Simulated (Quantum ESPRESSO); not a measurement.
```cif
data_Ge4Si4
_chemical_formula_sum 'Si4 Ge4'
_space_group_name_H-M_alt 'F-43m'
_space_group_IT_number 216
_space_group_name_Hall 'F -4 2 3'
_cell_length_a 5.56608
_cell_length_b 5.56608
_cell_length_c 5.56608
_cell_angle_alpha 90.000
_cell_angle_beta 90.000
_cell_angle_gamma 90.000
loop_
_atom_site_label
_atom_site_type_symbol
_atom_site_symmetry_multiplicity
_atom_site_Wyckoff_symbol
_atom_site_fract_x
_atom_site_fract_y
_atom_site_fract_z
_atom_site_occupancy
Si1 Si 4 a 0.00000 0.00000 0.00000 1
Ge1 Ge 4 d 0.75000 0.75000 0.75000 1
```
(The calculation used a cell of 2 atoms; values per cell refer to that cell.)

The PBEsol cell relaxed from Materials Project entry mp-1219182 was given an isotropic strain of +0.5 % on all lattice vectors, and the atoms were relaxed again.

**Question.** What does norm-conserving PBE (stringent potentials; Quantum ESPRESSO, 124 Ry, no spin-orbit coupling) give for the electronic structure near the Fermi level?

**Answer.** The PBE gap is indirect, 0.59 eV, from Γ to 80 % of the way from Γ to X; the smallest direct gap is 1.52 eV. Spin-orbit splittings are left out.

The structure is a Materials Project entry; no match was found in the copy of COD used, and its stability was not checked.
